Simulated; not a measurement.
GeTe:
```
GeTe
1.0
    2.08118     1.20157     3.49735
   -2.08118     1.20157     3.49735
    0.00000    -2.40313     3.49735
Ge Te
1 1
Direct
  0.23762   0.23762   0.23762
  0.76238   0.76238   0.76238
```

Relaxed with PBEsol. Special points in fractions of this cell's reciprocal vectors: Γ (0.000, 0.000, 0.000); T (0.500, 0.500, 0.500); H2 (0.755, 0.245, 0.500); H0 (0.500, -0.245, 0.245); L (0.500, 0.000, 0.000); S0 (0.373, -0.373, 0.000); S2 (0.627, 0.000, 0.373); F (0.500, 0.000, 0.500).

List the band energies nearest the valence-band maximum at these points for the unnamed program at the PBEsol level (PAW).

In eV from the valence-band maximum; about four levels below and three above (degenerate sets whole), none deeper than 8.9 eV; points with the same levels are listed once.

```json
[
 {"k": "Γ", "below": "-4.69 -1.83 -1.77 -1.77", "above": "3.03 3.45 3.45"},
 {"k": "T", "below": "-1.46 -1.46 -0.29", "above": "0.54 0.54 1.10"},
 {"k": "H2", "below": "-8.30 -5.03 -4.97 -0.56", "above": "1.13 5.34 5.36"},
 {"k": "L", "below": "-1.76 -1.65 -0.13", "above": "0.40 0.60 0.74"},
 {"k": "S0", "below": "-8.36 -5.40 -3.21 -2.71", "above": "3.30 3.85 4.62"},
 {"k": "F", "below": "-7.45 -5.63 -3.69 -3.69", "above": "2.11 5.55 5.89"}
]
```

Space group R3m. The PBEsol relaxation kept the symmetry of its start. Spin–orbit coupling is left out wherever it is not named.

Potentials: the later of the program's two PAW sets.
